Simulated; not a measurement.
Here is the system:

TiPbO₃:
```cif
data_O3PbTi
_chemical_formula_sum 'Ti1 Pb1 O3'
_space_group_name_H-M_alt 'P 1'
_space_group_IT_number 1
_cell_length_a 3.84229
_cell_length_b 3.84229
_cell_length_c 4.48474
_cell_angle_alpha 90.000
_cell_angle_beta 90.000
_cell_angle_gamma 90.000
loop_
_space_group_symop_operation_xyz
  'x, y, z'
loop_
_atom_site_label
_atom_site_type_symbol
_atom_site_fract_x
_atom_site_fract_y
_atom_site_fract_z
_atom_site_occupancy
Ti1 Ti 0.50000 0.50000 0.47498 1
Pb1 Pb 0.00000 0.00000 0.02349 1
O1 O 0.50000 0.50000 0.86325 1
O2 O 0.50000 0.00000 0.37214 1
O3 O 0.00000 0.50000 0.37214 1
```

This is the r²SCAN-relaxed structure.

### Question
All from r²SCAN (plane waves, PAW), unless another level is named. Give the zero-point energy.

### Answer
57.7 meV/atom.

### Question
Predict the Debye temperature from the elastic constants.

### Answer
336 K.

Space group P4mm. Its axis ratio c/a = 1.17 departs by over 6 % from that of the usual cell of this phase: another minimum, or an error of the functional. The r²SCAN relaxation kept the symmetry of its start; phonons on a q-mesh show no instability. No spin polarisation was allowed. Spin–orbit coupling is left out wherever it is not named.

Potentials: the later of the program's two PAW sets.
